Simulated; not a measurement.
**CuAu-type RaCd**

Level of theory: DFT, LDA, scalar-relativistic, no spin polarisation; plane waves to 600 eV with PAW datasets, Γ-centred 8×8×8 mesh, 0.05 eV Gaussian smearing; PAW files: the program's generated set soft_2.

```xyz
2
Lattice="4.1548 0.0000 0.0000 0.0000 4.1548 0.0000 0.0000 0.0000 4.2580" Properties=species:S:1:pos:R:3 pbc="T T T"
Ra    0.0000    0.0000    0.0000
Cd    2.0774    2.0774    2.1290
```

This is a trial structure made by placing the elements on a prototype's sites, so it needn't be the stable form.

The cell above was scaled in volume, and shape and atoms were relaxed at each volume within its symmetry. Energies are counted from the cell above.

The cell is relaxed to zero pressure at this level.

| V (Å³/atom) | ΔE (meV/atom) | P from the stress (GPa) |
| --- | --- | --- |
| 35.282 | 5.11 | 1.07 |
| 36.017 | 1.30 | 0.52 |
| 36.752 | 0.00 | 0.00 |
| 37.487 | 1.04 | -0.47 |
| 38.222 | 4.19 | -0.89 |

Question: Do the energies and the pressures agree? Compare −ΔE/ΔV between neighbouring points (1 meV/Å³ = 0.1602 GPa) with the mean of their pressures.

Answer: 
```tsv
interval (Å³/atom)	−ΔE/ΔV (GPa)	mean P (GPa)
35.28 to 36.02	0.8	0.8
36.02 to 36.75	0.3	0.3
36.75 to 37.49	-0.2	-0.2
37.49 to 38.22	-0.7	-0.7
```
They differ by 0.04 GPa at most.

Question: What do the two routes give for V0, B0 and B0′?

Answer: A third-order Birch–Murnaghan fit of the energies: V0 = 36.78 Å³/atom, B0 = 25 GPa, B0′ = 3.3. A polynomial of P in ln V, with B = −dP/d ln V at P = 0: V0 = 36.75 Å³/atom, B0 = 25 GPa, B0′ = 3.6.

B0·V0 = 25.1 GPa × 36.78 Å³ = 5.77 eV/atom sets the scale: near the minimum ΔE ≈ ½ B0 V0 x², with x = V/V0 − 1, and a pressure of 0.25 GPa squeezes the volume by about 1 %. At the ends of the curve: x = −4.1 % predicts 4.8 meV/atom and the run gives 5.1; x = +3.9 % predicts 4.4 meV/atom and the run gives 4.2. Compression costs more and expansion less than the parabola says, since the crystal stiffens as it shrinks; B0′ measures that.

For elements this heavy, spin–orbit coupling would shift levels and gaps; it isn't included here. The run is a metal.

Wall time of the runs with 2 atoms in the input, where recorded: LDA fixed-volume relaxation (4 runs), 2.5 to 2.6 s each; LDA single point, 3.4 s. They ran on 4 threads (processor not recorded). Each time covers all that its run computed. The program was a development build.
